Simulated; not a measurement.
# ScNiN2, first-principles data

ScNiN₂:
```
CELL_PARAMETERS angstrom
      1.64285     0.94850     5.52133
     -1.64285     0.94850     5.52133
      0.00000    -1.89700     5.52133
ATOMIC_POSITIONS crystal
  Sc 0.50000 0.50000 0.50000
  Ni 0.00000 0.00000 0.00000
  N  0.89689 0.89689 0.89689
  N  0.10311 0.10311 0.10311
```
The run is spin-polarised; directions of the spins, atom by atom: 0 ↑ ↑ ↑.

Space group R-3m (No. 166); conventional cell a = 3.286 Å, b = 3.286 Å, c = 16.564 Å, α = 90.00°, β = 90.00°, γ = 120.00°.

Method: PBEsol in a plane-wave PAW code. Structure relaxed to zero pressure with the same functional. Other levels are named where they apply.

**Cell and energy**

```yaml
volume_per_atom: 12.91 Å³
density: 4.24 g/cm³
Formation energy from the elements (no fitted shifts): -0.27 eV/atom
```

**Electronic structure**

```yaml
electronic_character: metallic (no gap)
Density of states at the Fermi level: 0.99 states/eV per atom (mean over ±0.08 eV)
```

**Magnetism**

```yaml
magnetic_order: ferromagnetic
net_moment: 0.43 μB per atom
```

**Mechanics**

```yaml
Bulk modulus (Birch–Murnaghan fit): 124 GPa
Pressure derivative B′: 3.5
```

The start of the workflow was typed in or built on a structure type; neither database checked (COD, Materials Project) lists it. Its standing as an ambient phase is unchecked. Symmetry was held in the PBEsol relaxation; its stability against distortions is not shown here. The final state is ferromagnetic, the only order run, not a proven ground state. No Hubbard U is applied. The references are the lowest solids computed at this level, not always the standard phases (solids in place of the gases).

Potentials: the earlier of the program's two PAW sets. The files were generated under PBE; for other functionals the program regenerates the frozen cores, and for LDA and PBEsol the local potential too.
